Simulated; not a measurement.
# ZrO2 with vanadium replacing Zr: Gradients and hyperfine constants around a point defect

Defect: vanadium replacing Zr, cell charge -1, 24 atoms; a supercell of ZrO2 (fluorite type, Fm-3m) built from a Materials Project structure (computed, not necessarily an observed phase), with the ions relaxed around the defect (PBE).

Space group Fm-3m (No. 225); a = 10.1803 Å.

| site | Wyckoff | site symmetry | x | y | z |
| --- | --- | --- | --- | --- | --- |
| V | 4a | m-3m | 0.0000 | 0.0000 | 0.0000 |
| Zr2 | 24d | m.mm | 0.2500 | 0.2500 | 0.0000 |
| Zr8 | 4b | m-3m | 0.5000 | 0.5000 | 0.5000 |
| O9 | 32f | .3m | 0.1249 | 0.1249 | 0.1249 |
| O12 | 32f | .3m | 0.6245 | 0.3755 | 0.3755 |

One atom of each set is listed; the run and its k-mesh use a cell of 24 atoms with edges of 7.20, 7.20, 7.20 Å.

All values are calculated (DFT, PBE+U (U = 3.1 eV on V d), plane waves and PAW, scalar-relativistic, collinear spin, 420 eV cutoff, Γ-centred 3×3×3 k-points, Fermi–Dirac smearing 0.01 eV, cell charge -1), not measured. Start moments as typed (μB): 2 on each V, none on the rest.

Conventions: |V_zz| ≥ |V_yy| ≥ |V_xx|, η = (V_xx − V_yy)/V_zz, C_Q = eQV_zz/h.

Moments used: Q(51V) = -52.00 mb; Q(17O) = -25.58 mb; Q(91Zr) = -176.0 mb.

A_iso = (2μ₀/3) g_e μB g_N μN ρ_s(0)/(2S h), the Fermi-contact part, from the all-electron spin density at the nucleus; none is given for heavy atoms that carry spin.

(1) List the sites by distance from the defect with their parameters.

Results:

(1) The cell carries 2 unpaired electrons (S = 1).

```
site  atoms alike  distance (Å)  V_zz (10²¹ V/m²)     η  C_Q (MHz)  m (μB)   A_iso (MHz)
   V            1          0.00              0.00     –          0    1.71  -153.4 (51V)
  O9            8          2.20              1.39  0.00     -0.857   -0.01     1.6 (17O)
 Zr2            6          3.60             -2.19  0.28       9.30    0.00   -3.7 (91Zr)
 O12            8          4.22              0.13  0.00     -0.083    0.00     0.3 (17O)
 Zr8            1          5.09              0.00     –          0    0.00    0.1 (91Zr)
```

In the pure host every site is cubic and has no gradient, so all of these come from the defect and its images.

The impurity has 8 O at 2.20 Å.

The defect repeats with the cell of 24 atoms, so it feels its images. Zr2, O12 and Zr8 lie about as near to a second image as to the first, so V_zz and η there (zeros too) aren't those beside a lone defect. The relaxation keeps the site symmetry m-3m of the start, so the impurity can't leave its site; a start off the site could end lower. This high-symmetry form of ZrO2 is unstable when cold, to shifts of the oxygen columns, towards the tetragonal form. The symmetry of the cell holds that distortion back, wholly or in part, and it would change the field gradients, the more the larger the distortion. A uniform background compensates the cell's charge. Without spin–orbit coupling (the program notes it for Zr) the gradients can shift by some per cent, and by up to a factor of two, as the program warns. Semilocal functionals spread defect spins too far and underestimate core polarisation. Measured constants also hold orbital terms, which on transition-metal ions can be as large as the contact part and opposite in sign.

Timing: the run behind this (24 atoms in its input) took 61 s (wall time) on one thread of Intel Xeon Platinum 8259CL (Skylake/Cascade Lake). Command: `dft run input.yaml --threads 1 --pin off --max-ram 3072MiB --backend cpu --events-out ev --progress --plain --runs-dir out`. The machine was shared, and the program was a development build.
